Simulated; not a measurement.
TiPt:
```
CELL_PARAMETERS angstrom
      3.14100     0.00000     0.00000
      0.00000     3.14100     0.00000
      0.00000     0.00000     3.14100
ATOMIC_POSITIONS crystal
  Pt 0.00000 0.00000 0.00000
  Ti 0.50000 0.50000 0.50000
```

Relaxed with the unnamed program at the PBEsol level (PAW). Indices refer to the conventional cell of Pm-3m, a = 3.141 Å, b = 3.141 Å, c = 3.141 Å, α = 90.00°, β = 90.00°, γ = 90.00°.

Simulate the powder diffraction pattern (Fe Kα, λ = 1.93735 Å; lines above 1 %) up to 2θ = 90°.

Simulated powder pattern, Fe Kα, λ = 1.93735 Å (kinematic, ideal powder, no thermal factors, no anomalous dispersion; the 30 strongest lines at most, above 1 %, up to 2θ = 90°):

| 2θ (°) | d (Å) | I/Imax (%) | hkl |
|---|---|---|---|
| 35.93 | 3.141 | 49 | (100) |
| 51.72 | 2.221 | 100 | (110) |
| 64.57 | 1.813 | 14 | (111) |
| 76.16 | 1.571 | 17 | (200) |
| 87.20 | 1.405 | 21 | (210) |

The workflow started from an entry of the Crystallography Open Database (COD). Whether it is the stable phase at ambient conditions was not checked. The cell was relaxed with PBEsol under the symmetry of its start. At this level the phase is mechanically unstable. The run is not spin-polarised. Spin–orbit coupling is left out wherever it is not named.

Potentials: the later of the program's two PAW sets.
